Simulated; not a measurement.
CdTe (rock salt, Fm-3m) under volume change, plane-wave PAW PBE, scaled uniformly.

| V (Å³/atom) | E − E(relaxed) (meV/atom) | P (GPa) |
|---|---|---|
| 26.122 | 40.7 | 5.54 |
| 26.983 | 17.0 | 3.36 |
| 27.845 | 4.0 | 1.53 |
| 28.706 | 0.0 | 0.00 |
| 29.567 | 3.5 | -1.28 |
| 30.428 | 13.4 | -2.35 |
| 31.289 | 28.4 | -3.23 |

Task: What does a third-order Birch–Murnaghan fit give for V₀, B₀ and B′?

Result: V₀ = 28.71 Å³/atom, B₀ = 46.5 GPa, B′ = 5.0.

This is a known high-pressure phase of the composition, computed here at zero pressure and temperature. Symmetry was held in the PBE relaxation; whether a distortion lowers the energy is not shown. Scalar-relativistic: spin–orbit coupling is off unless named, which matters more the heavier the elements.

Potentials: the earlier of the program's two PAW sets.
